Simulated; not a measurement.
Input:

SiRu:
```yaml
crystal:
  lattice:
    - [2.89288, 0.00000, 0.00000]
    - [0.00000, 2.89288, 0.00000]
    - [0.00000, 0.00000, 2.89288]
  atoms:
    - { symbol: Si, position: [0.50000, 0.50000, 0.50000] }
    - { symbol: Ru, position: [0.00000, 0.00000, 0.00000] }
```

This is the LDA-relaxed structure.

**Question.** All from plane-wave PAW LDA, unless another level is named. Predict the electronic character.

**Answer.** metallic (no gap).

**Question.** What about the density of states at the Fermi level?

**Answer.** 0.10 states/eV per atom (mean over ±0.08 eV).

**Question.** And the formation energy from the elements (no fitted shifts)?

**Answer.** -0.71 eV/atom.

Space group Pm-3m (CsCl type). The first step of the workflow began from a Materials Project structure, measured or hypothetical; the Crystallography Open Database copy checked does not list it. Its standing as an ambient phase is unchecked. The LDA relaxation kept the symmetry of its start; whether a distortion lowers the energy is not shown. The run is not spin-polarised. The references are the lowest solids computed at this level, not always the standard phases. Spin–orbit coupling is left out wherever it is not named.

Potentials: the later of the program's two PAW sets.
